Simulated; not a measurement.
NiTe$_{2}$ (CdI2 type, space group No. 164), PBE (plane waves, PAW), all energies at zero smearing, with the estimated change up to a 700 eV cutoff added, with one set of potentials and settings (totals compare only within such a set). Cell of 3 atoms (1 Ni, 2 Te): -19800.298 eV.

| element | reference phase | E (eV/atom) |
|---|---|---|
| Ni | Fm-3m, 1 atoms in the cell, spin-polarised | -5839.7239 |
| Te | P3_221, 3 atoms in the cell | -6979.9590 |

Formation energy per atom, worked out: (-19800.298 − 1×(-5839.7239) − 2×(-6979.9590))/3 = -0.219 eV/atom (-21 kJ per mol of atoms), at 0 K, without zero-point energy or fitted corrections.

Space group P-3m1 (CdI2 type). The workflow started from a Materials Project entry (that database holds measured and hypothetical structures alike); the Crystallography Open Database files this formula in space group No. 164, but the cells were not matched. Its standing as an ambient phase is unchecked. The cell was relaxed with PBE under the symmetry of its start; whether a distortion lowers the energy is not shown. The run is not spin-polarised. A crystal of weakly bound layers computed without a dispersion correction: the cell and the soft elastic constants depend strongly on that. The references are the lowest solids computed at this level, not always the standard phases. Spin–orbit coupling is left out wherever it is not named.

Potentials: the later of the program's two PAW sets.
